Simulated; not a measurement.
**Question.** Monolayer W2CO2 (M2XT2 MXene (fcc sites)-type, P-3m1 in the vacuum cell, 5 atoms) is relaxed with r²SCAN+D4 in a plane-wave PAW code. What in-plane lattice and thickness result?

**Answer.** a = 3.090 Å; 4.44 Å between the outermost nuclei.

Electronic character: metallic. Work function: 5.96 eV. Gap with spin–orbit coupling: none. Bader charges: O -1.17, W +2.07, C -1.81 e.

The layer was typed in or built on a layer type; whether it exists free-standing was not checked. Oxygen was placed on the fcc hollow sites only; on the hcp hollows, above carbon, the layer may be lower in energy, with another lattice and other bands. Symmetry was held in the r²SCAN+D4 relaxation; whether a distortion lowers the energy is not shown. No spin polarisation was allowed. No Hubbard U is applied. Scalar-relativistic: spin–orbit coupling is off unless named, which matters more the heavier the elements.

Potentials: the later of the program's two PAW sets.
